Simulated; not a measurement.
Problem. Each is relaxed and computed with an electronic-structure code at the PBEsol level (PAW). Which is the only metal?
A. BAs, rock salt
B. AlBN2, chalcopyrite
C. MgS, rock salt
D. GaAs, P4_2/mnm (Ga on 4g, As on 4f)

Solution. A, BAs, rock salt. BAs: metal; GaAs: gap 0.48 eV; AlBN2: gap 2.69 eV (direct); MgS: gap 2.73 eV (indirect). Typed or built starts, not in the databases checked: BAs, rock salt; GaAs, P4_2/mnm (Ga on 4g, As on 4f); AlBN2, chalcopyrite. Not the usual ambient phase: BAs, rock salt; GaAs, P4_2/mnm (Ga on 4g, As on 4f). Unstable at this level: BAs, rock salt. All cells were relaxed under the symmetry of their starts (and spin orders); stability against distortions was not tested throughout. Spin–orbit coupling is left out wherever it is not named.

Potentials: the earlier of the program's two PAW sets. The files were generated under PBE; for other functionals the program regenerates the frozen cores, and for LDA and PBEsol the local potential too.
